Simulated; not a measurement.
## BaBe5H10 and its competing phases

All numbers below come from DFT PBE, scalar-relativistic, plane waves, PAW. Settings: cutoff 420 eV, Γ-centred meshes spaced at most about 0.3 Å⁻¹ (2π included), Gaussian smearing. No spin polarisation.

Energies over the elements count from the elements' standard structures at the same level (H₂ as a molecule), with no fitted energy shifts.

All energies are static (0 K, no zero-point motion). With hydrogen, zero-point motion can shift formation energies by some tens of meV/atom.

The competitors are the elements and 2 reference phases of this chemical system (from databases or known types: BaH2, BeH2), relaxed at the same level; other known phases may be missing.

The candidate was reached from: a relaxed cell, shaken at random and relaxed again.

```cif
data_structure
_symmetry_space_group_name_H-M 'Pm'
_symmetry_Int_Tables_number 6
_cell_length_a 4.4622
_cell_length_b 4.9427
_cell_length_c 6.8018
_cell_angle_alpha 90.000
_cell_angle_beta 102.783
_cell_angle_gamma 90.000
_cell_volume 146.30
loop_
_atom_site_label
_atom_site_type_symbol
_atom_site_symmetry_multiplicity
_atom_site_Wyckoff_symbol
_atom_site_fract_x
_atom_site_fract_y
_atom_site_fract_z
_atom_site_occupancy
Ba1 Ba 1 b 0.90489 0.50000 0.62286 1
Be1 Be 1 a 0.47739 0.00000 0.28453 1
Be2 Be 2 c 0.54596 0.76367 0.00717 1
Be3 Be 1 a 0.37654 0.00000 0.68199 1
Be4 Be 1 a 0.06853 0.00000 0.04100 1
H1 H 2 c 0.62556 0.75062 0.25071 1
H2 H 1 a 0.54747 0.00000 0.51156 1
H3 H 1 a 0.14560 0.00000 0.25570 1
H4 H 1 b 0.38091 0.50000 0.99497 1
H5 H 2 c 0.46781 0.73249 0.75211 1
H6 H 2 c 0.88005 0.75663 0.98883 1
H7 H 1 a 0.05992 0.00000 0.60975 1
```

The lowest competing mixture at this composition:

| phase | space group | source | share of atoms | ΔE_f (eV/atom) |
| --- | --- | --- | --- | --- |
| Be | - | element | 0.0625 | 0.000 |
| BaH2 | Pnma (No. 62) | Materials Project | 0.1875 | -0.511 |
| BeH2 | Ibam (No. 72) | Materials Project | 0.7500 | -0.053 |

**Question.** What are the hull's energy here, the candidate's formation energy and its margin?

**Answer.** The hull lies at -0.136 eV/atom, the weighted sum of the last column. The candidate has -0.096 eV/atom, which is 40 meV/atom above it. The candidate matches no cell in the subsets of the Crystallography Open Database and the Materials Project at hand. That margin is within the range where metastable phases are often made. Whether it is a true minimum wasn't tested by phonons.
